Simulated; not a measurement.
Input:

Input:
```yaml
crystal:
  lattice:
    - [3.7501270719, 0.0, 0.0]
    - [-1.8750635359, 3.2477053117, 0.0]
    - [0.0, 0.0, 6.6239598102]
  atoms:
    - { symbol: Pt, position: [0.0, 0.0, 0.0] }
    - { symbol: Se, position: [0.6666666667, 0.3333333333, 0.8026411409] }
    - { symbol: Se, position: [0.3333333333, 0.6666666667, 0.1973588591] }
kpoints:
  mp_grid: { grid: [9, 9, 4] }
basis: { xc_grid: 2 }
hamiltonian:
  xc: pbe
  pseudopotentials: { kind: paw }
scf:
  occupations: { method: gaussian, width: 0.01 }
relax:
  f_tol: 0.01
  max_steps: 60
  cell: { stress_tol: 0.008 }
output: { eigenvalues: true }
```

Output (shortened):

```
Pseudopotential: Pt, paw, valence charge 18
Pseudopotential: Se, paw, valence charge 16
Functional definition: PBE
Crystal: 3 atoms, lattice volume = 80.675 Å³
Basis set: ecut = 420 eV, 1583 PW (Γ), exchange–correlation on 54×54×90 points (8 copies of the dense FFT grid, shifted against one another)
Bands: 30, of which v1, the nominal top of the filled ones, is band 25 counted from 1 (24 counted from 0)
Symmetry: 12 space group operations
Space group: P-3m1 (ITA 164), of the structure as read, at distance tolerance 4.3e-5 Å
k-points: 43 of 324
SCF 1 converged in 7 iterations: F = -23462.369414 eV  dr2 = 2.79e-8
relax step   1: F+E_penalty+E_count = -23462.36941447 eV  Δ(F+E_penalty+E_count) = +0.000e0 eV  max|allowed force component| = 2.872e-3 eV/Å  Δτ_max = 0.0000 Å  P = +0.012 GPa  Ω = 80.675 Å³  (7 SCF iters, dr2 threshold 1.00e-7 eV, accepted)
Crystal: 3 atoms, lattice volume = 80.637 Å³
SCF 2 converged in 6 iterations: F = -23462.369431 eV  dr2 = 4.97e-10
relax step   2: F+E_penalty+E_count = -23462.36943105 eV  Δ(F+E_penalty+E_count) = -1.658e-5 eV  max|allowed force component| = 2.256e-3 eV/Å  Δτ_max = 0.0011 Å  P = -0.023 GPa  Ω = 80.637 Å³  energy of the carried Pulay correction = +5.239e-6 eV  (6 SCF …
Crystal: 3 atoms, lattice volume = 80.457 Å³
SCF 3 converged in 7 iterations: F = -23462.369486 eV  dr2 = 1.63e-9
relax step   3: F+E_penalty+E_count = -23462.36948606 eV  Δ(F+E_penalty+E_count) = -5.501e-5 eV  max|allowed force component| = 5.838e-3 eV/Å  Δτ_max = 0.0034 Å  P = -0.056 GPa  Ω = 80.457 Å³  energy of the carried Pulay correction = +3.082e-5 eV  (7 SCF …
Crystal: 3 atoms, lattice volume = 79.649 Å³
Basis set: ecut = 420 eV, 1581 PW (Γ), exchange–correlation on 54×54×90 points (8 copies of the dense FFT grid, shifted against one another)
SCF 4 converged in 8 iterations: F = -23462.369683 eV  dr2 = 4.02e-10
relax step   4: F+E_penalty+E_count = -23462.36968264 eV  Δ(F+E_penalty+E_count) = -1.966e-4 eV  max|allowed force component| = 1.434e-2 eV/Å  Δτ_max = 0.0142 Å  P = -0.097 GPa  Ω = 79.649 Å³  energy of the carried Pulay correction = +1.476e-4 eV  (8 SCF …
Crystal: 3 atoms, lattice volume = 78.959 Å³
SCF 5 converged in 7 iterations: F = -23462.369819 eV  dr2 = 9.90e-9
relax step   5: F+E_penalty+E_count = -23462.36981856 eV  Δ(F+E_penalty+E_count) = -1.359e-4 eV  max|allowed force component| = 3.537e-3 eV/Å  Δτ_max = 0.0107 Å  P = -0.055 GPa  Ω = 78.959 Å³  energy of the carried Pulay correction = +2.484e-4 eV  (7 SCF …
Crystal: 3 atoms, lattice volume = 78.898 Å³
SCF 6 converged in 5 iterations: F = -23462.369839 eV  dr2 = 1.78e-9
relax step   6: F+E_penalty+E_count = -23462.36983923 eV  Δ(F+E_penalty+E_count) = -2.067e-5 eV  max|allowed force component| = 4.380e-3 eV/Å  Δτ_max = 0.0009 Å  P = -0.022 GPa  Ω = 78.898 Å³  energy of the carried Pulay correction = +2.580e-4 eV  (5 SCF …
Crystal: 3 atoms, lattice volume = 78.918 Å³
SCF 7 converged in 5 iterations: F = -23462.369838 eV  dr2 = 9.42e-10
relax step   7: F+E_penalty+E_count = -23462.36983833 eV  Δ(F+E_penalty+E_count) = +9.002e-7 eV  max|allowed force component| = 1.212e-4 eV/Å  Δτ_max = 0.0008 Å  P = +0.001 GPa  Ω = 78.918 Å³  energy of the carried Pulay correction = +2.550e-4 eV  (5 SCF …
Crystal: 3 atoms, lattice volume = 78.996 Å³
SCF 8 converged in 9 iterations: F = -23462.369827 eV  dr2 = 3.26e-13
relax step   8: F+E_penalty+E_count = -23462.36982716 eV  Δ(F+E_penalty+E_count) = +1.118e-5 eV  max|allowed force component| = 8.239e-5 eV/Å  Δτ_max = 0.0013 Å  P = -0.001 GPa  Ω = 78.996 Å³  energy of the carried Pulay correction = +2.435e-4 eV  (9 SCF iters, accepted)
Crystal: 3 atoms, lattice volume = 78.996 Å³
SCF 9 converged in 7 iterations: F = -23462.369575 eV  dr2 = 6.44e-14
relax step   9: F+E_penalty+E_count = -23462.36957479 eV  Δ(F+E_penalty+E_count) = +2.524e-4 eV  max|allowed force component| = 1.008e-4 eV/Å  Δτ_max = 0.0000 Å  P = +0.001 GPa  Ω = 78.996 Å³  stress off target by 1.12e-3 GPa  SCF on the basis re-selected at …
SCF converged after 7 iterations
Free energy (F): -23462.369575 eV
Harris-Foulkes:  -23462.369575 eV  (|F-HF|=0.00e0)
Internal energy: -23462.369575 eV  (E = F + TS)
E sigma→0 (E₀):  -23462.369575 eV
Fermi energy:    8.786561 eV
--- Per-component energies (eV) ---
  E_band       = -1158.684463
  E_kinetic    = 872.298504
  E_local      = -9223.238742  (includes V_loc(G=0)·N_el)
  E_nonlocal   = -990.838344
  E_hartree    = 4267.148041
  E_xc         = -469.403948
  E_vxc        = -498.110910  (∫ρ·V_xc dr)
  E_paw        = -13277.750150  (= ΣΔE_a)
  E_vpaw       = 146.909951  (= ΣTr[D̂ρ^β])
  E_aug_tail   = -0.000994  (compensation charges beyond the density's cutoff)
  E_ewald      = -4640.583942
  E_smearing   =  0.000000  (= −TS)
  E_closure    =  0.000000  (closes the sum)
  Σ components = -23462.369575   (vs F -23462.369575, Δ=0.00e0)
--- Forces (eV/Å), atoms counted from 1 ---
  atom   1  Pt     0.00000000     0.00000000     0.00000000
  atom   2  Se     0.00000000     0.00000000     0.00010078
  atom   3  Se     0.00000000     0.00000000    -0.00010078
  max |Σ_I F_I| component: 3.47e-18 eV/Å
--- Stress (GPa, compression-positive) ---
        0.001124       0.000000       0.000000
        0.000000       0.001124       0.000000
        0.000000       0.000000       0.000629
  P = ⅓ Tr σ = 0.0010 GPa (0.010 kbar)
--- Band table (eV; the first three rows and the last of 43) ---
  k-point 0: bands = ["-90.3442", "-44.5722", "-44.5722", "-44.4956", "-39.2928", "-39.2928", "-39.2913", "-39.2913", "-39.2596", "-39.2596", "-39.2569", "-39.2569", "-39.2457", "-39.2453", "-5.8944", "-4.0559", "2.8918", "3.0291", "3.0291", "5.2672", …
  k-point 1: bands = ["-90.3442", "-44.5722", "-44.5722", "-44.4956", "-39.2928", "-39.2928", "-39.2913", "-39.2913", "-39.2596", "-39.2596", "-39.2569", "-39.2569", "-39.2457", "-39.2453", "-5.8724", "-4.1041", "3.0303", "3.0303", "3.0558", "5.2665", …
  k-point 2: bands = ["-90.3442", "-44.5722", "-44.5722", "-44.4956", "-39.2928", "-39.2928", "-39.2913", "-39.2913", "-39.2596", "-39.2596", "-39.2569", "-39.2569", "-39.2456", "-39.2453", "-5.8494", "-4.1527", "3.0315", "3.0315", "3.2366", "5.2659", …
  k-point 42: bands = ["-90.3440", "-44.5786", "-44.5786", "-44.4949", "-39.2925", "-39.2921", "-39.2921", "-39.2910", "-39.2599", "-39.2580", "-39.2580", "-39.2572", "-39.2452", "-39.2452", "-4.2669", "-4.2669", "2.8889", "3.2595", "3.2595", "4.6837", …
--- Relaxed structure (8 steps of the walk, 8 accepted, 1 SCFs on fresh bases) ---
  F+E_penalty+E_count = -23462.36957479 eV   max|allowed force component| = 1.008e-4 eV/Å   (the final SCF, on the basis selected at the relaxed cell)
  cell:  # Å, volume = 78.9962 Å³
    - [3.751604030082865, -2.8878966700086246e-11, 0.0]
    - [-1.8758020150164227, 3.2489843950062802, 0.0]
    - [0.0, 0.0, 6.480995927673674]
  atoms:
    - { symbol: Pt, position: [0.0, 0.0, 0.0] }
    - { symbol: Se, position: [0.6666666666666666, 0.3333333333333333, 0.7983820159821421] }
    - { symbol: Se, position: [0.3333333333333333, 0.6666666666666665, 0.20161798401785802] }
```

Cost: roughly 50 core-seconds on shared cores.

The cell was relaxed with PBE under the symmetry of its start. No spin polarisation was allowed. A crystal of weakly bound layers computed without a dispersion correction: the cell and the soft elastic constants depend strongly on that. Spin–orbit coupling is left out wherever it is not named.

Potentials: the later of the program's two PAW sets.

The program is a plane-wave DFT code.
